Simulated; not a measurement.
## YB2, a known structure type with other elements, at an estimated volume

```yaml
crystal:
  lattice:
    - [3.43180, 0.00000, 0.00000]
    - [-1.71590, 2.97203, 0.00000]
    - [0.00000, 0.00000, 3.70957]
  atoms:
    - { symbol: Y, position: [0.00000, 0.00000, 0.00000] }
    - { symbol: B, position: [0.33330, 0.66670, 0.50000] }
    - { symbol: B, position: [0.66660, 0.33330, 0.50000] }
```

Level: PBE, no spin polarisation; 420 eV; 11×11×9 Γ-centred mesh; fermi-dirac occupations (width 0.0195 eV); the program, fixed geometry.

How is the charge shared?

Bader charges in e: Y +1.62, B -0.81. In the mean Y gives up most and B takes most.

Are the atoms at rest?

The forces vanish by the symmetry of the sites.

What is the formation energy?

-0.53 eV an atom against the elements' usual phases (free molecules for gases, crystals otherwise, with no correction for O₂ or N₂), so it is bound against them; other compounds may still compete. Relaxing would lower it.

What does the stress say?

The pressure is -6.2 GPa (compression positive), so with the atoms held at these fractions the cell would first shrink. The principal stresses -12.8, -12.8, 6.9 GPa differ, so its shape would change too.

What happens at the Fermi level?

It is a metal, with about 0.91 states/eV a cell as the mean within 0.25 eV of the Fermi level, mostly Y d (63 %) and B p (33 %).

Origin: a known structure type with other elements, at an estimated volume, so it need not be a known compound.

The run behind this (3 atoms in its input) took 15 s (wall time) on one thread (processor not recorded). The program was a development build.
